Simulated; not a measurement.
Relaxed-ion elastic tensor of Ce (fcc (Cu type), Fm-3m) in GPa (Voigt order), DFT-PBEsol with PAW potentials; density 9.71 g/cm³, 23.96 Å³ per atom.

```
70.5  38.4  38.4   0.0   0.0   0.0
38.4  70.5  38.4   0.0   0.0   0.0
38.4  38.4  70.5   0.0   0.0   0.0
 0.0   0.0   0.0  61.3   0.0   0.0
 0.0   0.0   0.0   0.0  61.3   0.0
 0.0   0.0   0.0   0.0   0.0  61.3
```

Task: Is the crystal mechanically stable?

Result: Yes: the smallest eigenvalue of C is 32.1 GPa.

Task: Work out the Voigt, Reuss and Hill averages.

Result: K_V = 49.1, K_R = 49.1, K_H = 49.1; G_V = 43.2, G_R = 28.8, G_H = 36.0 GPa.

Task: Give Young's modulus, Poisson's ratio, Pugh's ratio and the universal anisotropy index.

Result: E = 9KG/(3K + G) = 86.8 GPa; ν = 0.21; K/G = 1.36 (brittle by the Pugh limit of 1.75); A_U = 5G_V/G_R + K_V/K_R − 6 = 2.50.

Task: Estimate the sound speeds and the Debye temperature.

Result: v_l = √((K + 4G/3)/ρ) = 3160 m/s, v_t = √(G/ρ) = 1930 m/s, mean 2130 m/s; Θ = (h/k)(3n/4πV)^(1/3) v_m = 220 K.

Task: Give the Zener ratio and Young's modulus along [100], [110] and [111].

Result: A = 2C44/(C11 − C12) = 3.82; 1/E = S11 − 2(S11 − S12 − S44/2)Γ with Γ = 0, 1/4, 1/3 gives 43.4, 86.7, 130 GPa.

The cell was relaxed with PBEsol under the symmetry of its start. The workflow began spin-polarised and lost its moments. The volume lies over 15 % below that of the usual cell of this phase: another minimum, or an error of the functional. The 4f shell is in the valence. No Hubbard U is applied. As this level gives no gap, shear constants depend on the k-mesh and smearing (Fermi–Dirac, 0.1 eV here). On the denser mesh and wider smearing of the elastic run this cell carries a stress of 0.4 GPa. Spin–orbit coupling is left out wherever it is not named.

Potentials: the later of the program's two PAW sets.
